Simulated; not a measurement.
A plane-wave DFT run (scalar-relativistic PAW potentials unless the input names others): input and command.

```yaml
crystal:
  lattice:
    - [3.270129987, 0.0, 0.0]
    - [-1.6350649935, 2.8320156424, 0.0]
    - [0.0, 0.0, 26.5864628944]
  atoms:
    - { symbol: Zr, position: [0.3333333333, 0.6666666667, 0.8060905893] }
    - { symbol: Zr, position: [0.6666666667, 0.3333333333, 0.3060905893] }
    - { symbol: Zr, position: [0.6666666667, 0.3333333333, 0.1939094107] }
    - { symbol: Zr, position: [0.3333333333, 0.6666666667, 0.6939094107] }
    - { symbol: Zr, position: [0.0, 0.0, 0.0] }
    - { symbol: Zr, position: [0.0, 0.0, 0.5] }
    - { symbol: Pb, position: [0.6666666667, 0.3333333333, 0.9029657009] }
    - { symbol: Pb, position: [0.3333333333, 0.6666666667, 0.4029657009] }
    - { symbol: Pb, position: [0.6666666667, 0.3333333333, 0.5970342991] }
    - { symbol: Pb, position: [0.3333333333, 0.6666666667, 0.0970342991] }
basis:
  ecutwfc: 420
kpoints:
  mp_grid: { grid: [0, 12, 2] }
hamiltonian:
  xc: pbe
scf:
  occupations: { method: gaussian, width: 0.1 }
  max_iter: 75
output:
  forces: true
  eigenvalues: true
  stress: true
```

```bash
dft run input.yaml --threads 2 --pin off --max-ram 5120MiB --backend cpu --events-out ev --progress --plain --runs-dir out
```

Problem. What will the program do with this input?

Solution. The program refuses it, because of a mesh with a zero (kpoints.mp_grid.grid: [12, 12, 2] → [0, 12, 2]). With the sound run's settings it is accepted.

Abridged log:
```
Error: invalid value for `kpoints.mp_grid.grid`: each dimension must be in 1..=255
```